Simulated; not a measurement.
Consider the following.

AlCo$_{3}$:
```yaml
crystal:
  lattice:
    - [3.58586, 0.00000, 0.00000]
    - [0.00000, 3.58586, 0.00000]
    - [0.00000, 0.00000, 3.58586]
  atoms:
    - { symbol: Al, position: [0.00000, 0.00000, 0.00000] }
    - { symbol: Co, position: [0.50000, 0.50000, 0.00000] }
    - { symbol: Co, position: [0.00000, 0.50000, 0.50000] }
    - { symbol: Co, position: [0.50000, 0.00000, 0.50000] }
```
The run is spin-polarised; directions of the spins, atom by atom: 0 ↑ ↑ ↑.

This is the r²SCAN-relaxed structure.

**Question.** All from r²SCAN (plane waves, PAW), unless another level is named. Give the density of states at the Fermi level.

**Answer.** 0.55 states/eV per atom (mean over ±0.08 eV).

**Question.** Give the formation energy from the elements (no fitted shifts).

**Answer.** -0.16 eV/atom.

Space group Pm-3m (Cu3Au type). The workflow started from a Materials Project entry (that database holds measured and hypothetical structures alike); the Crystallography Open Database copy checked does not list it. Whether it is the stable phase at ambient conditions was not checked. Symmetry was held in the r²SCAN relaxation; its stability against distortions is not shown here. The final state is ferromagnetic, chosen from 4 collinear starts compared on coarse meshes (ties went to the first, and starts can fall back to one state), not a proven ground state. Other orbital occupations within this spin state were not tried. The references are the lowest solids computed at this level, not always the standard phases.

Potentials: the later of the program's two PAW sets.
